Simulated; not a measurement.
**Calculated with an electronic-structure code: Cs$_{2}$AgBiBr$_{6}$, settings compared**

Run with:

```bash
dft run input.yaml --threads 1 --pin off --max-ram 2560MiB --backend cpu --events-out ev --progress --plain --runs-dir out
```

input.yaml:

```yaml
crystal:
  lattice:
    - [-0.02896595, 5.72911004, 5.74466072]
    - [5.71915363, -0.01503814, 5.73073291]
    - [5.70749011, 5.70351871, -0.00337564]
  atoms:
    - { symbol: Bi, position: [0.967038, 0.00425, 0.026216] }
    - { symbol: Ag, position: [0.508887, 0.494643, 0.488041] }
    - { symbol: Cs, position: [0.256517, 0.253652, 0.225915] }
    - { symbol: Cs, position: [0.747083, 0.747454, 0.727834] }
    - { symbol: Br, position: [0.245724, 0.763886, 0.244463] }
    - { symbol: Br, position: [0.269343, 0.742522, 0.7619] }
    - { symbol: Br, position: [0.717747, 0.239006, 0.765331] }
    - { symbol: Br, position: [0.74696, 0.254823, 0.229389] }
    - { symbol: Br, position: [0.249512, 0.24462, 0.739309] }
    - { symbol: Br, position: [0.759732, 0.73809, 0.243834] }
kpoints:
  mp_grid: { grid: [3, 3, 3], shift: [0.0, 0.0, 0.0] }
magnetization:
  spin_polarized: false
scf:
  occupations: { method: fermi_dirac }
hamiltonian:
  pseudopotentials: { kind: paw }
  xc: r2scan
basis:
  ecutwfc: 500
output:
  forces: true
  stress: true
  eigenvalues: true
```

Origin of the cell: a known structure type with other elements, at an estimated volume, so it need not be a known compound.

The smearing width isn't typed, so it takes its default of 0.1 eV.

Output of this run (shortened):

```
SCF iter   1: F=—  HF=-48156.654822 eV  Δρ=3.68e-3  dr2=7.17e-2  dr2_τ=2.42e-2  defer=14
SCF iter   2: F=—  HF=-48156.688190 eV  Δρ=1.70e-3  dr2=8.75e-3  dr2_τ=1.20e-3  defer=44
SCF iter   3: F=—  HF=-48156.688127 eV  Δρ=6.69e-4  dr2=1.74e-3  dr2_τ=9.68e-5  defer=30
SCF iter   4: F=—  HF=-48156.688038 eV  Δρ=1.53e-4  dr2=9.41e-5  dr2_τ=8.03e-6  defer=30
SCF iter   5: F=—  HF=-48156.687673 eV  Δρ=4.83e-5  dr2=9.68e-6  dr2_τ=7.41e-7  defer=30
SCF iter   6: F=—  HF=-48156.687676 eV  Δρ=9.75e-6  dr2=4.60e-7  dr2_τ=2.39e-8  defer=30
SCF iter   7: F=-48156.687676 eV  HF=-48156.687676 eV  Δρ=2.64e-6  dr2=3.92e-8  dr2_τ=2.42e-9
SCF 1 converged in 7 iterations: F = -48156.687676 eV  dr2 = 3.92e-8
SCF converged after 7 iterations
Free energy (F): -48156.687676 eV
Harris-Foulkes:  -48156.687676 eV  (|F-HF|=1.79e-8)
Internal energy: -48156.687660 eV  (E = F + TS)
E sigma→0 (E₀):  -48156.687668 eV
Entropy (-TS):   -0.000017 eV (-0.002 meV/atom)
Fermi energy:    4.264616 eV
--- Per-component energies (eV) ---
  E_band       = -914.178837
  E_kinetic    = 1915.943425
  E_local      = -8499.942564  (includes V_loc(G=0)·N_el)
  E_nonlocal   = 1127.719639
  E_hartree    = 3338.531875
  E_xc         = -2148.777489
  E_vxc        = -1381.615240  (∫ρ·V_xc dr)
  E_paw        = -38421.760616  (= ΣΔE_a)
  E_vpaw       = -831.308290  (= ΣTr[D̂ρ^β])
  E_aug_tail   = -0.000209  (compensation charges beyond the density's cutoff)
  E_vtau       = 77.960973  (kinetic-family band-sum trace: ∫τ·v_τ [+ j·A + Jᵃ·Aᵃ] dr)
  E_ewald      = -5467.918552
  E_core_change = -0.483167  (= ΣΔE_core)
  E_smearing   = -0.000017  (= −TS)
  Σ components = -48156.687676   (vs F -48156.687676, Δ=0.00e0)
--- Forces (eV/Å), atoms counted from 1 ---
  atom   1  Bi    -2.025125    -0.068711     1.000914
[… 4 lines left out …]
  atom   6  Br    -0.099605    -0.174111    -0.090280
  atom   7  Br    -0.113874     0.141983     0.096124
  atom   8  Br     1.486263    -0.005429     0.019540
  atom   9  Br     0.100144    -0.117632    -0.035538
  atom  10  Br     0.025465     0.037586    -0.608665
  max |Σ_I F_I| component: 2.87e-5 eV/Å
--- Stress (GPa, compression-positive) ---
        0.786036       0.069647       0.192079
        0.069647      -0.653113      -0.070332
        0.192079      -0.070332      -0.228706
  P = ⅓ Tr σ = -0.0319 GPa (-0.319 kbar)
```

The same input was run again with these changes:

1. `total_charge` default → -1; `hamiltonian.hubbard` default → { sites: [{ species: Ag, l: d, u_eff: 8.0 }], double_counting: amf }; `crystal.symmetry` default → { detect: false }
2. `scf.n_extra_bands` default → 4; `scf.lower_state_search` default → "off"
3. `accuracy` default → high; `scf.initial_density.chi_scale` default → 0.3
4. `kpoints.mp_grid.grid` [3, 3, 3] → [3, 2, 4]; `scf.max_iter` default → 100

```csv
run,end,SCF iterations,P (GPa),max force component (eV/Å),moment (μB),ΔE(σ→0) (meV/atom)
base,converged,7,-0.03,2.025,–,0
1,converged,10,–,1.962,–,–
2,converged,7,-0.03,2.025,–,0.00
3,input refused,0,–,–,–,–
4,converged,7,-0.01,2.021,–,1.75
```

Energies are compared only where functional, datasets, charge and starting cell are the same.

Caveats of the base run: no spin-orbit coupling, though heavy elements are present.

Run 1: charged cell with a uniform background, whose pressure depends on convention; no moments, though an odd count or open d shells may carry them; the k mesh is coarse if the cell is a metal.

The base run took 43 s on 1 thread of Intel(R) Xeon(R) 6975P-C (Granite Rapids) (shared host), peak memory 1.6 GiB, from the program's own first density.
